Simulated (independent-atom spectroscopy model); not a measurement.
Calculated thin-foil intensities (RBEB ionisation, xraylib yields and rates) for an ideal detector. Only a fixed set of main lines is modelled (Kα, Kβ; from Sc Lℓ, Lη, Lα, Lβ1-4,6,15, Lγ1-3; from Gd Mα and Mβ, which are rough), and Siegbahn partners within 80 eV are merged at their weighted mean. Lines under 0.5 % are left out. Conditions: 200 keV beam, spectrum up to 20 keV.

Q: Which composition gives this spectrum?

```
energy (keV)  relative intensity
       0.957                 5.2
       0.984                 2.2
       1.098               100.0
       1.125                45.5
       1.193                 5.6
       1.522                58.0
       1.570                15.0
       2.503                0.91
       2.838                24.2
       2.990                 9.0
       3.062                 2.1
       3.172                 2.0
       3.329                0.75
       6.545                 1.5
       7.411                34.8
       8.313                 2.8
       8.402                14.6
       8.537                 3.8
       8.757                 5.9
       9.243                92.1
       9.780                 2.6
      10.121                 1.6
      10.263                12.9
```

In this model the signal per atom, relative to the largest, is 0.574 for the peak at 1.098, 1.00 for the peak at 1.522, 0.626 for the peak at 2.838.

A. YbGaPd
B. YbGa₂Pd
C. Yb₂Ga₁₁Pd₄
D. Yb₃Ga₉Pd₂

A: D. Assignments: 0.957 Ga Lℓ, 0.984 Ga Lη, 1.098 Ga Lα1,2, 1.125 Ga Lβ1, 1.193 Ga Lβ3,4, 1.522 Yb Mα1,2, 1.570 Yb Mβ, 2.503 Pd Lℓ, 2.838 Pd Lα1,2, 2.990 Pd Lβ1, 3.062 Pd Lβ3,4, 3.172 Pd Lβ2,15, 3.329 Pd Lγ1, 6.545 Yb Lℓ, 7.411 Yb Lα1,2, 8.313 Yb Lβ4, 8.402 Yb Lβ1, 8.537 Yb Lβ3, 8.757 Yb Lβ2,15, 9.243 Ga Kα1,2, 9.780 Yb Lγ1, 10.121 Yb Lγ2,3, 10.263 Ga Kβ1,3. Intensity over signal per atom gives Ga 100.0/0.574 ≈ 170, Yb 58.0/1.00 ≈ 58, Pd 24.2/0.626 ≈ 39, in the ratio 9 : 3 : 2.
